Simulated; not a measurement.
Input:

KCr3O8:
```yaml
crystal:
  lattice:
    - [4.30766, 2.70676, 0.00000]
    - [-4.30766, 2.70676, 0.00000]
    - [-0.55190, 0.00000, 7.60608]
  atoms:
    - { symbol: K, position: [0.00000, 0.00000, 0.00000] }
    - { symbol: Cr, position: [0.00000, 0.00000, 0.50000] }
    - { symbol: Cr, position: [0.36802, 0.63198, 0.70459] }
    - { symbol: Cr, position: [0.63198, 0.36802, 0.29541] }
    - { symbol: O, position: [0.21680, 0.78320, 0.55989] }
    - { symbol: O, position: [0.78320, 0.21680, 0.44011] }
    - { symbol: O, position: [0.68487, 0.31513, 0.09859] }
    - { symbol: O, position: [0.31513, 0.68487, 0.90141] }
    - { symbol: O, position: [0.77912, 0.72916, 0.32266] }
    - { symbol: O, position: [0.22088, 0.27084, 0.67734] }
    - { symbol: O, position: [0.72916, 0.77912, 0.67734] }
    - { symbol: O, position: [0.27084, 0.22088, 0.32266] }
```
The run is spin-polarised; directions of the spins, atom by atom: 0 ↓ 0 0 0 0 0 0 0 0 0 0.

This is the PBEsol-relaxed structure.

Q: All from DFT-PBEsol with PAW potentials, unless another level is named. Predict the Hill bulk and shear moduli.

A: 32.4 and 20.1 GPa.

Q: And the highest zone-centre frequency (without LO–TO term)?

A: 1009 cm⁻¹.

Space group C2/m. The workflow started from a Materials Project entry (that database holds measured and hypothetical structures alike); the Crystallography Open Database files this formula in space group No. 12, but the cells were not matched. Its standing as an ambient phase is unchecked. Symmetry was held in the PBEsol relaxation; its stability against distortions is not shown here. The state is ferromagnetic by construction: only one Cr per cell carries a large moment, and antiferromagnetic orders between such ions, which need a larger cell, were not tried. It is not a proven ground state. No Hubbard U is applied.

Potentials: the earlier of the program's two PAW sets. The files were generated under PBE; for other functionals the program regenerates the frozen cores, and for LDA and PBEsol the local potential too.
